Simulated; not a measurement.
Electric field gradients in Li2InP2HO8

The cell is a Materials Project structure (computed, not necessarily an observed phase), taken as it stands.

Space group P2_1 (No. 4); a = 4.8926, b = 8.3679, c = 7.8474 Å, β = 103.27°.

| site | Wyckoff | site symmetry | x | y | z |
| --- | --- | --- | --- | --- | --- |
| Li1 | 2a | 1 | 0.6351 | 0.1332 | 0.0941 |
| Li2 | 2a | 1 | 0.1429 | 0.3654 | 0.5885 |
| In | 2a | 1 | 0.7502 | 0.5002 | 0.2553 |
| H | 2a | 1 | 0.7959 | 0.4863 | 0.7639 |
| P9 | 2a | 1 | 0.1155 | 0.3456 | 0.9826 |
| P10 | 2a | 1 | 0.6098 | 0.1510 | 0.4746 |
| O13 | 2a | 1 | 0.2462 | 0.1866 | 0.9427 |
| O14 | 2a | 1 | 0.7468 | 0.3127 | 0.4440 |
| O17 | 2a | 1 | 0.9915 | 0.4288 | 0.7978 |
| O18 | 2a | 1 | 0.4817 | 0.0696 | 0.2978 |
| O21 | 2a | 1 | 0.8839 | 0.3204 | 0.0843 |
| O22 | 2a | 1 | 0.3885 | 0.1810 | 0.5861 |
| O25 | 2a | 1 | 0.3405 | 0.4634 | 0.0798 |
| O26 | 2a | 1 | 0.8384 | 0.0368 | 0.5797 |

One atom of each set is listed.

Method: Kohn–Sham DFT, r2SCAN, plane waves and PAW, scalar-relativistic, 500 eV cutoff, Γ-centred 5×3×3 k-points, Fermi–Dirac smearing 0.02 eV.

V_zz is the principal component of the electric field gradient with the largest magnitude, η = (V_xx − V_yy)/V_zz and C_Q = eQV_zz/h.

Li-6: I = 1, Q = -0.8080 mb; In-115: I = 9/2, Q = 772.0 mb; ²H: I = 1, Q = 2.858 mb; O-17: I = 5/2, Q = -25.58 mb. Quadrupole moments are those of Pyykkö's year-2017 table.

```tsv
site	atoms	first shell	V_zz (10²¹ V/m²)	η	C_Q (MHz)
Li1	2	4 O at 1.99–2.05 Å; also 3 O at 2.50–3.11 Å	-0.13	0.52	0.003
Li2	2	4 O at 1.96–2.06 Å; also 3 O at 2.52–3.12 Å	-0.092	0.39	0.002
In	2	6 O at 2.15–2.21 Å	3.94	0.94	73.5
H	2	1 O at 1.05 Å; also 1 O at 1.50 Å	1.60	0.17	0.111
P9	2	4 O at 1.54–1.60 Å	2.60	0.31	–
P10	2	4 O at 1.54–1.56 Å	-1.23	0.61	–
O13	2	1 P at 1.54 Å, 1 Li at 2.05 Å, 1 In at 2.20 Å; also 1 Li at 3.09 Å	10.83	0.25	-6.70
O14	2	1 P at 1.55 Å, 1 Li at 2.06 Å, 1 In at 2.16 Å; also 1 Li at 3.07 Å	10.86	0.30	-6.71
O17	2	1 H at 1.05 Å, 1 P at 1.60 Å, 1 Li at 2.02 Å; also 1 Li at 2.50 Å	11.97	0.68	-7.40
O18	2	1 P at 1.54 Å, 1 Li at 1.99 Å; also 1 H at 1.50 Å, 1 Li at 2.52 Å	9.27	0.25	-5.73
O21	2	1 P at 1.54 Å, 1 Li at 2.00 Å, 1 In at 2.21 Å	9.71	0.48	-6.00
O22	2	1 P at 1.56 Å, 1 Li at 1.96 Å, 1 In at 2.16 Å	9.92	0.58	-6.13
O25	2	1 P at 1.54 Å, 1 Li at 1.99 Å, 1 In at 2.18 Å; also 1 Li at 3.11 Å	10.85	0.29	-6.71
O26	2	1 P at 1.56 Å, 1 Li at 1.97 Å, 1 In at 2.15 Å; also 1 Li at 3.12 Å	11.12	0.25	-6.88
```

At O13, O14, O21, O25 and O26 V_zz points along its shortest bond, to P (within 12°) in each case. At H V_zz points along its bond to O (within 4°). At O18 V_zz points along the shorter of its two bonds, to P (within 5°).

P has no stable isotope with a ground-state quadrupole moment in the table, so no C_Q is given.

At this cell the r2SCAN pressure is -5 GPa, so with r2SCAN the cell would shrink if it were relaxed. The entry's cell may itself be off. The largest force is 0.5 eV/Å, so the atoms aren't at the calculated equilibrium and relaxing them would move these values. Without spin–orbit coupling (the program notes it for In) the gradients can shift by some per cent, and by up to a factor of two, as the program warns. With these PAW files V_zz is typically within 2 to 3 % of all-electron values, but misses above 10 % occur on Li. Where η is near 1 the sign of V_zz means little.

The run took 3.6 min of wall time (3.6 min of CPU time) and 1.2 GiB at its peak, on 1 thread of Arm Neoverse V1 (aarch64; 8 cores open to the job, memory cap 2.5 GiB, no GPU), a shared host with a load of 0.6 a core.
